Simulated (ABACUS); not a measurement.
Band structure of CdS (P6_3mc, 8 atoms in the cell; from Materials Project mp-672).

```
CELL_PARAMETERS angstrom
      4.16884     0.00000     0.00000
      0.00000     7.22064     0.00000
      0.00000     0.00000     6.77962
ATOMIC_POSITIONS crystal
  Cd 0.50000 0.16667 0.50022
  Cd 0.00000 0.33333 0.00022
  Cd 0.00000 0.66667 0.50022
  Cd 0.50000 0.83333 0.00022
  S  0.50000 0.16667 0.87678
  S  0.00000 0.33333 0.37678
  S  0.00000 0.66667 0.87678
  S  0.50000 0.83333 0.37678
```

Computed with LDA (PW92), numerical atomic orbitals DZP (confined pseudo-atomic orbitals with Gaussian additions; energy shift 0.01 Ry), PseudoDojo 0.4 standard norm-conserving LDA (tails mended) pseudopotentials (ABACUS).

Settings: basis = DZP numerical atomic orbitals, energy shift 0.01 Ry; KPT = Gamma 4 3 3 0 0 0; basis_type = lcao; dft_functional = PWLDA; ecutwfc = 100 Ry; smearing_method = fd; smearing_sigma = 0.00367493 Ry; potentials = PseudoDojo 0.4 standard norm-conserving LDA (tails mended); symmetry = 1; ks_solver = genelpa; scf_nmax = 100; scf_thr = 1.0e-06; mixing_type = broyden; mixing_beta = 0.4.

The atom-centred basis is finite, which shifts total energies, pressures and forces against plane waves. The structure comes from a collection of computed structures, made at another level of theory; the collection holds predicted forms beside known ones.

Predict the gap along the standard path.

The gap along the path of this cell's zone is 1.03 eV.

Points are given in units of this cell's reciprocal vectors. Levels in eV from the top of the valence band on the path, bands 49 to 53:
```csv
point,49,50,51,52,53
Γ (0 0 0),-0.74,-0.04,0.00,0.00,1.03
X (-0.5 0 0),-1.26,-1.26,-1.20,-1.20,4.30
S (-0.5 0 -0.5),-1.15,-1.15,-1.15,-1.15,4.19
Y (0 0 -0.5),-0.39,-0.39,-0.39,-0.39,2.71
Z (0 -0.5 0),-0.48,-0.48,-0.37,-0.37,2.85
U (-0.5 -0.5 0),-1.26,-1.26,-0.74,-0.74,3.67
R (-0.5 -0.5 -0.5),-1.28,-1.28,-1.28,-1.28,3.45
T (0 -0.5 -0.5),-0.88,-0.88,-0.88,-0.88,3.72
```

Higher empty bands are left out: an atom-centred basis made for the valence describes them poorly.

The labels belong to the zone of the cell as typed, which is larger than the primitive one, so the bands are folded: a gap that looks direct here can be indirect in the primitive zone.

The atomic orbitals were generated for these runs; they are not ABACUS's published sets and were checked against plane waves on a few crystals only.

“Tails mended”: in these copies of the files the far tail of each local potential was reset to the Coulomb form.
